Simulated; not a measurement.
A starting guess for MoS$_{2}$:

```xyz
6
Lattice="3.1610 0.0000 0.0000 -1.5805 2.7375 0.0000 0.0000 0.0000 12.2950" Properties=species:S:1:pos:R:3 pbc="T T T"
Mo     0.0000     1.8250     3.0737
Mo     1.5805     0.9125     9.2212
S      0.0000     1.8250     7.7151
S      1.5805     0.9125     1.5676
S      1.5805     0.9125     4.5799
S      0.0000     1.8250    10.7274
```

### Question
What pressure and largest force component does the unnamed program at the r²SCAN+D4 level (PAW) find here?

### Answer
6.5 GPa and 1.09 eV/Å.

### Question
Cell and atoms are relaxed under the start's symmetry. What changes?

### Answer
The volume grows by 2.4 % and the energy changes by -19 meV/atom; space group P6_3/mmc. Structure at the end of this first relaxation, on a coarse k-mesh:
```xyz
6
Lattice="3.1741 0.0000 0.0000 -1.5870 2.7488 0.0000 0.0000 0.0000 12.4868" Properties=species:S:1:pos:R:3 pbc="T T T"
Mo     0.0000     1.8326     3.1217
Mo     1.5870     0.9163     9.3651
S      0.0000     1.8326     7.8118
S      1.5870     0.9163     1.5684
S      1.5870     0.9163     4.6750
S      0.0000     1.8326    10.9183
```

The r²SCAN+D4 relaxation kept the symmetry of its start. No spin polarisation was allowed.

Potentials: the later of the program's two PAW sets.
